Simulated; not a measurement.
Here is the system:

NaNbO3 (cubic perovskite)

```yaml
crystal:
  lattice:
    - [3.94835, 0.00000, 0.00000]
    - [0.00000, 3.94835, 0.00000]
    - [0.00000, 0.00000, 3.94835]
  atoms:
    - { symbol: Na, position: [0.00000, 0.00000, 0.00000] }
    - { symbol: Nb, position: [0.50000, 0.50000, 0.50000] }
    - { symbol: O, position: [0.50000, 0.50000, 0.00000] }
    - { symbol: O, position: [0.00000, 0.50000, 0.50000] }
    - { symbol: O, position: [0.50000, 0.00000, 0.50000] }
```

This relaxed cell (volume V₀) is scaled evenly in all directions, its shape held. Symmetry pins the atoms to their sites.

Computed with r2SCAN (plane waves to 500 eV, PAW, scalar-relativistic). k mesh 8×8×8 (Γ-centred), Fermi-Dirac smearing 0.05 eV. E stands for the smeared free energy. Compression counts positive. NaNbO3 is run without spin polarisation. NaNbO3 was relaxed with its symmetry unable to fall. This is a high-temperature form of NaNbO3. The zero of ΔE is the relaxed starting cell.

The scan covers V/V₀ from 0.940 to 1.060 in 9 points.

Problem. What is ΔE at V/V₀ = 0.940?

Solution. 30.7 meV/atom.

Problem. What pressure does the cell carry at V/V₀ = 0.940?

Solution. 14.1 GPa.

Problem. What is ΔE at V/V₀ = 1.060?

Solution. 24.8 meV/atom.

(Under strain, the slope of the energy per volume gives the stress and its curvature an elastic modulus.)
